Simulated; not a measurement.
OsN₃:
```
OsN3
1.0
    3.81596     0.00000     0.00000
    0.00000     3.81596     0.00000
    0.00000     0.00000     3.81596
Os N
1 3
Direct
  0.00000   0.00000   0.00000
  0.00000   0.50000   0.00000
  0.50000   0.00000   0.00000
  0.00000   0.00000   0.50000
```

Relaxed with PBE. Special points in fractions of this cell's reciprocal vectors: Γ (0.000, 0.000, 0.000); X (0.000, 0.500, 0.000); M (0.500, 0.500, 0.000); R (0.500, 0.500, 0.500).

Q: List the band energies nearest the Fermi level at these points for plane-wave PAW PBE.

A: In eV from the Fermi level; about four levels below and three above (degenerate sets whole), none deeper than 8.9 eV; … stands for higher levels left out; points with the same levels are listed once.

```
k                                  below           above
---  -----------------------------------  --------------
Γ ↑  -0.65 -0.65 -0.65 -0.25 -0.25 -0.25               …
X ↑              -2.23 -1.12 -0.36 -0.36  2.53 2.53 2.83
M ↑        -4.84 -4.84 -2.23 -1.61 -1.61  0.91 2.54 2.54
R ↑              -7.61 -6.56 -6.56 -6.56  0.93 0.93 0.93
Γ ↓  -0.77 -0.77 -0.77 -0.34 -0.34 -0.34               …
X ↓              -2.33 -1.23 -0.46 -0.46  2.46 2.46 2.81
M ↓        -4.87 -4.87 -2.26 -1.71 -1.71  0.78 2.47 2.47
R ↓              -7.63 -6.61 -6.61 -6.61  0.80 0.80 0.80
```

Space group Pm-3m (ReO3 type). The start of the workflow was typed in or built on a structure type; neither database checked (COD, Materials Project) lists it. Its standing as an ambient phase is unchecked. The cell was relaxed with PBE under the symmetry of its start; its stability against distortions is not shown here. The run is spin-polarised and keeps a small net moment of about 0.16 μB per cell, larger in the ↓ channel, which splits the ↑ and ↓ levels; it is not proven to be the lowest magnetic state. The moment sits mostly on the three N atoms, with a smaller opposite one on Os; magnetic orders that need a larger cell were not within reach. Its formation energy is positive at this level, so the cell may be metastable or incomplete. Spin–orbit coupling is left out wherever it is not named.

Potentials: the later of the program's two PAW sets.
